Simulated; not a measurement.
GaBO$_{3}$:
```
GaBO3
1.0
    2.29244     1.32354     4.72500
   -2.29244     1.32354     4.72500
    0.00000    -2.64708     4.72500
Ga B O
2 2 6
Direct
  0.50000   0.50000   0.50000
  0.00000   0.00000   0.00000
  0.25000   0.25000   0.25000
  0.75000   0.75000   0.75000
  0.94892   0.55108   0.25000
  0.05108   0.44892   0.75000
  0.25000   0.94892   0.55108
  0.75000   0.05108   0.44892
  0.55108   0.25000   0.94892
  0.44892   0.75000   0.05108
```

Cartesian axes are those of the cell as given.

Q: Give the high-frequency dielectric tensor and the Born effective charge tensors of the independent atoms from DFPT, plane-wave PAW PBEsol.

A: 
ε∞:
```
3.90  0.00  0.00
0.00  3.90  0.00
0.00  0.00  3.48
```
Z* of atom 1 (Ga), rows: field, columns: displacement, in e:
```
 3.48   0.11   0.00
-0.11   3.48   0.00
 0.00   0.00   3.44
```
Z* of atom 3 (B), rows: field, columns: displacement, in e:
```
2.88  0.00  0.00
0.00  2.88  0.00
0.00  0.00  1.02
```
Z* of atom 5 (O), rows: field, columns: displacement, in e:
```
-2.58   0.00   0.00
 0.00  -1.66  -0.41
 0.00  -0.31  -1.49
```

Space group R-3c. The first step of the workflow began from a Materials Project structure, measured or hypothetical; the Crystallography Open Database files this formula in space group No. 167, but the cells were not matched. Whether it is the stable phase at ambient conditions was not checked. The PBEsol relaxation kept the symmetry of its start; phonons on a q-mesh show no instability. Spin–orbit coupling is left out wherever it is not named.

Potentials: the later of the program's two PAW sets.
